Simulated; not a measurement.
A starting guess for BP:

```yaml
crystal:
  lattice:
    - [0.00000, 2.09757, 2.09757]
    - [2.09757, 0.00000, 2.09757]
    - [2.09757, 2.09757, 0.00000]
  atoms:
    - { symbol: P, position: [0.00000, 0.00000, 0.00000] }
    - { symbol: B, position: [0.50000, 0.50000, 0.50000] }
```

Question: What pressure does PBE (plane waves, PAW) find here?

Answer: 15.9 GPa.

Question: Cell and atoms are relaxed under the start's symmetry. What changes?

Answer: The volume grows by 8.7 % and the energy changes by -36 meV/atom; space group Fm-3m. Structure at the end of this first relaxation, on a coarse k-mesh:
```yaml
crystal:
  lattice:
    - [0.00000, 2.15649, 2.15649]
    - [2.15649, 0.00000, 2.15649]
    - [2.15649, 2.15649, 0.00000]
  atoms:
    - { symbol: P, position: [0.00000, 0.00000, 0.00000] }
    - { symbol: B, position: [0.50000, 0.50000, 0.50000] }
```

A made-up cell: these elements were put on the sites of a structure type; neither database checked (COD, Materials Project) lists it. It is not the phase usual at ambient conditions (space group No. 216). Symmetry was held in the PBE relaxation; whether a distortion lowers the energy is not shown.

Potentials: the later of the program's two PAW sets.
